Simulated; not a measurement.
**Data sheet: Fe (DFT)**

Fe:
```
Fe
1.0
    2.41276     0.00000     0.00000
    0.00000     2.41276     0.00000
    0.00000     0.00000     2.41276
Fe
1
Direct
  0.00000   0.00000   0.00000
```
Starting moments (μB, in the order of the atoms Fe): 3.0.

Space group Pm-3m (No. 221), simple cubic; conventional cell a = b = c = 2.4128 Å, α = β = γ = 90.00°.

Method: r²SCAN (plane waves, PAW). The cell and atoms are relaxed at this level. Other levels are named where they apply.

Cell and energy:

Volume per atom: 14.05 Å³
Density: 6.60 g/cm³

Electronic structure:

Electronic character: metallic (no gap)
Density of states at the Fermi level: 0.98 states/eV per atom (mean over ±0.08 eV)

Magnetism:

- Magnetic order: ferromagnetic
- Net moment: 2.90 μB per atom

Mechanics:

Elastic constants (relaxed ions, GPa): C11 = 304, C12 = 5.5, C44 = -79.3
Mechanical stability: unstable (C has a negative eigenvalue)

A made-up cell: these elements were put on the sites of a structure type; neither database checked (COD, Materials Project) lists it. It is not the phase usual at ambient conditions (space group No. 229). The r²SCAN relaxation kept the symmetry of its start. The final state is ferromagnetic, chosen from 3 collinear starts compared on coarse meshes (ties went to the first, and starts can fall back to one state), not a proven ground state. Other orbital occupations within this spin state were not tried. For itinerant 3d metals, meta-GGAs of the SCAN family and hybrids are commonly reported to give too large moments. As this level gives no gap, shear constants depend on the k-mesh and smearing (Fermi–Dirac, 0.1 eV here).

Potentials: the later of the program's two PAW sets.
